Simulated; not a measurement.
CaGaN in space group P4/nmm (No. 129; Ca on 2c, Ga on 2c, N on 2c) under volume change, the unnamed program at the PBE level (PAW), shape and atoms relaxed at each volume.

```csv
V (Å³/atom),E − E(relaxed) (meV/atom),P (GPa)
14.787,___,___
15.274,15.2,5.30
15.762,3.6,2.41
16.249,0.0,0.00
16.737,3.2,-2.02
17.224,11.9,-3.69
17.712,___,___
```

Question: What belongs in the gaps?

Answer: 
- 17.712, E − E(relaxed) (meV/atom): 25.3
- 17.712, P (GPa): -5.07
- 14.787, E − E(relaxed) (meV/atom): 36.4
- 14.787, P (GPa): 8.73

Question: What does a third-order Birch–Murnaghan fit give for V₀, B₀ and B′?

Answer: V₀ = 16.25 Å³/atom, B₀ = 73.1 GPa, B′ = 5.0.

The workflow started from a Materials Project entry (that database holds measured and hypothetical structures alike); the Crystallography Open Database files this formula in space group No. 129, but the cells were not matched. Whether it is the stable phase at ambient conditions was not checked. The PBE relaxation kept the symmetry of its start; of distortions, only those at the zone centre were tested. Spin–orbit coupling is left out wherever it is not named.

Potentials: the later of the program's two PAW sets.
